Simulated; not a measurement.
Input file for the unnamed code:

Unnamed-code input:
```yaml
crystal:
  lattice:
    - [0.0, 2.3953056593, 2.3953056593]
    - [2.3953056593, 0.0, 2.3953056593]
    - [2.3953056593, 2.3953056593, 0.0]
  atoms:
    - { symbol: Ta, position: [0.0, 0.0, 0.0] }
    - { symbol: C, position: [0.25, 0.25, 0.25] }
kpoints:
  mp_grid: { grid: [15, 15, 15] }
  band_path:
    path:
      - [[0.0, 0.0, 0.0], [0.5, 0.0, 0.5], [0.625, 0.25, 0.625]]  # Γ-X-U
      - [[0.375, 0.375, 0.75], [0.0, 0.0, 0.0], [0.5, 0.5, 0.5], [0.5, 0.25, 0.75], [0.5, 0.0, 0.5]]  # K-Γ-L-W-X
    npoints: 18
basis: { xc_grid: 2 }
hamiltonian:
  xc: pbesol
  pseudopotentials: { paw: { folder: ./paw }, kind: paw }
scf:
  n_extra_bands: 8
  convergence: { dr2_threshold: 0.0000000001 }
  occupations: { method: gaussian, width: 0.05 }
checkpoint: { write: metal.run }
output:
  forces: true
  stress: true
  eigenvalues: true
  cutoff_correction: 700 eV
  dos:
    e_range: [-15.0, 12.0]
    de: 0.05
    nscf_kmesh: { grid: [22, 22, 22] }
    projected: { site_lists: { cell: [C, Ta] } }
```

Output (shortened):

```
Pseudopotentials: kind: paw
Pseudopotential: Ta, paw, valence charge 13
Pseudopotential: C, paw, valence charge 4
Functional definition: PBEsol
Crystal: 2 atoms, lattice volume = 27.486 Å³
Basis set: ecut = 420 eV, 537 PW (Γ), exchange–correlation on 48×48×48 points (8 copies of the dense FFT grid, shifted against one another)
Bands: 17, of which v1, the nominal top of the filled ones, is band 9 counted from 1 (8 counted from 0)
Symmetry: 24 space group operations
Space group: F-43m (ITA 216), of the structure as read, at distance tolerance 3.0e-5 Å
k-points: 120 of 3375 (time reversal used)
PAW frozen core: Ta, regenerated for the run's functional, and the local potential with it
PAW frozen core: C, regenerated for the run's functional, and the local potential with it
Initial density: superposition of atomic densities (chi_scale 0.1, normalization cell, long waves kept (reshape's long-wave potential 0.00 eV rms))
Initial wavefunctions: pseudopotential atomic-orbital guess
Eigensolver: davidson
Functional: x = pbesol(κ = 0.804, μ = 0.12345679012345678), c = pbesol(β = 0.046)
SCF iter   1: F=—  HF=-10055.607413 eV  |F-HF|=—  |Δ(HF+E_count)|=         —  Δρ=1.18e-1  dr2=5.29e0  ethr=3.10e-3  ⟨swp⟩=5.2  Hψ=9084  notcnv=0  defer=15
all-band conjugate gradients solve this SCF's bands
preconditioner: auto → none
SCF iter   2: F=—  HF=-10054.956199 eV  |F-HF|=—  |Δ(HF+E_count)|=   6.51e-1  Δρ=8.48e-2  dr2=2.80e0  ethr=3.10e-3  ⟨swp⟩=2.0  Hψ=3538  notcnv=0  defer=327
SCF iter   3: F=—  HF=-10054.233875 eV  |F-HF|=—  |Δ(HF+E_count)|=   7.22e-1  Δρ=1.28e-2  dr2=6.12e-2  ethr=3.10e-3  ⟨swp⟩=2.5  Hψ=3007  notcnv=0  defer=327
SCF iter   4: F=—  HF=-10054.219200 eV  |F-HF|=—  |Δ(HF+E_count)|=   1.47e-2  Δρ=9.85e-4  dr2=1.48e-4  ethr=3.60e-4  ⟨swp⟩=2.1  Hψ=3502  notcnv=0  defer=338
SCF iter   5: F=—  HF=-10054.219369 eV  |F-HF|=—  |Δ(HF+E_count)|=   1.69e-4  Δρ=1.92e-4  dr2=8.33e-6  ethr=8.68e-7  ⟨swp⟩=2.1  Hψ=2607  notcnv=0  defer=338
SCF iter   6: F=—  HF=-10054.219367 eV  |F-HF|=—  |Δ(HF+E_count)|=   1.90e-6  Δρ=2.20e-5  dr2=4.91e-8  ethr=4.90e-8  ⟨swp⟩=2.2  Hψ=2174  notcnv=0  defer=338
SCF iter   7: F=—  HF=-10054.219367 eV  |F-HF|=—  |Δ(HF+E_count)|=   4.21e-8  Δρ=4.71e-6  dr2=4.66e-9  ethr=2.89e-10  ⟨swp⟩=2.4  Hψ=2727  notcnv=0  defer=338
SCF iter   8: F=-10054.219367 eV  HF=-10054.219367 eV  |F-HF|=1.09e-11  |Δ(HF+E_count)|=   2.02e-9  Δρ=3.63e-7  dr2=1.94e-11  ethr=1.00e-12  ⟨swp⟩=8.7  Hψ=10253  notcnv=0
SCF 1 converged in 8 iterations: F = -10054.219367 eV  dr2 = 1.94e-11
NSCF: frozen V_eff on 110 k-points
NSCF: frozen V_eff on 328 k-points
SCF converged after 8 iterations
Free energy (F): -10054.219367 eV
Harris-Foulkes:  -10054.219367 eV  (|F-HF|=1.09e-11)
Internal energy: -10054.218261 eV  (E = F + TS)
E sigma→0 (E₀):  -10054.218814 eV
Entropy (-TS):   -0.001107 eV (-0.553 meV/atom)
Estimated correction to a cutoff of 700 eV: -0.002839 eV
Fermi energy:    14.698331 eV
--- Per-component energies (eV) ---
  E_band       = -141.527707
  E_kinetic    = 477.534496
  E_local      = -779.054949  (includes V_loc(G=0)·N_el)
  E_nonlocal   = 15.772046
  E_hartree    = 273.714534
  E_xc         = -364.921714
  E_vxc        = -290.441829  (∫ρ·V_xc dr)
  E_paw        = -8277.392195  (= ΣΔE_a)
  E_vpaw       = -112.766767  (= ΣTr[D̂ρ^β])
  E_aug_tail   = 0.000114  (compensation charges beyond the density's cutoff)
  E_ewald      = -1400.105405
  E_core_change = 0.234813  (= ΣΔE_core)
  E_smearing   = -0.001107  (= −TS)
  E_closure    = 0.000000  (closes the sum)
  Σ components = -10054.219367   (vs F -10054.219367, Δ=0.00e0)
  [band-id]    e_kinetic+e_local+e_nonlocal+2·e_hartree+e_vxc+e_vpaw+e_augmentation_tail = -141.527821   (vs E_band -141.527707, Δ=-1.15e-4)
--- Forces (eV/Å), atoms counted from 1 ---
  atom   1  Ta     0.00000000     0.00000000     0.00000000
  atom   2  C      0.00000000     0.00000000     0.00000000
  max |Σ_I F_I| component: 1.48e-16 eV/Å
--- Stress (GPa, compression-positive) ---
       -0.000815       0.000000       0.000000
        0.000000      -0.000815       0.000000
        0.000000       0.000000      -0.000815
  P = ⅓ Tr σ = -0.0008 GPa (-0.008 kbar)
  The stress holds the Pulay correction. Without it, at fixed plane waves, as pw.x and ABINIT print it: P = -0.1372 GPa
  The stress includes an estimate of the error left by incomplete SCF convergence (largest component 0.0003 GPa).
--- Band table (eV; the first three rows and the last of 120) ---
  k-point 0: bands = ["-53.5154", "-19.9138", "-19.9138", "-19.9138", "1.9481", "10.1800", "10.1800", "10.1800", "16.0641", "16.0641", "17.4823", "22.9198", "22.9198", "22.9198", "28.9974", "28.9974", "28.9974"]
  k-point 1: bands = ["-53.5147", "-19.9303", "-19.9162", "-19.9162", "2.0322", "10.0904", "10.2242", "10.2242", "16.0041", "16.0041", "17.7009", "22.7735", "23.0240", "23.0240", "28.0873", "28.9617", "28.9617"]
  k-point 2: bands = ["-53.5125", "-19.9768", "-19.9229", "-19.9229", "2.2715", "9.8763", "10.3447", "10.3447", "15.8736", "15.8736", "18.2620", "22.4336", "23.2241", "23.2241", "26.4656", "28.9222", "28.9222"]
  k-point 119: bands = ["-53.4923", "-20.1912", "-20.1335", "-20.0505", "4.5838", "9.7103", "10.8743", "12.8093", "13.3445", "16.2244", "17.7400", "19.6438", "21.4514", "26.8959", "26.9336", "27.8615", "28.5735"]
  band table: 17 of 17 bands, residual norms ≤ 1.0e-3 eV
```

Cost: very roughly 13 core-seconds on shared cores.

The start of the workflow was typed in or built on a structure type; neither database checked (COD, Materials Project) lists it. It is not the phase usual at ambient conditions (space group No. 225). The PBEsol relaxation kept the symmetry of its start; of distortions, only those at the zone centre were tested. The run is not spin-polarised. Scalar-relativistic: spin–orbit coupling is off unless named, which matters more the heavier the elements.

Potentials: the earlier of the program's two PAW sets. The files were generated under PBE; for other functionals the program regenerates the frozen cores, and for LDA and PBEsol the local potential too.

The unnamed code is a plane-wave DFT program.
